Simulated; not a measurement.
Crystals of one structure type (CsCl type), relaxed and computed with r²SCAN (plane waves, PAW).

| crystal | a (Å) | ΔH_f (eV/atom) |
|---|---|---|
| SiRu | 2.913 | -0.65 |
| ScRu | 3.193 | -0.58 |
| TiRu | [?] | [?] |
| ZrRu | 3.259 | -0.73 |

Q: What belongs in the gaps?

A: 
- TiRu, a (Å): 3.066
- TiRu, ΔH_f (eV/atom): -0.84

Standing as an ambient phase not checked: SiRu, CsCl type; ScRu, CsCl type; TiRu, CsCl type; ZrRu, CsCl type. All cells were relaxed under the symmetry of their starts (and spin orders); stability against distortions was not tested throughout. Rows with no word on spin ran without spin polarisation. Spin–orbit coupling is left out wherever it is not named.

Potentials: the later of the program's two PAW sets.

Formation energies count from the lowest solids of the elements computed at the same level, not from gases.
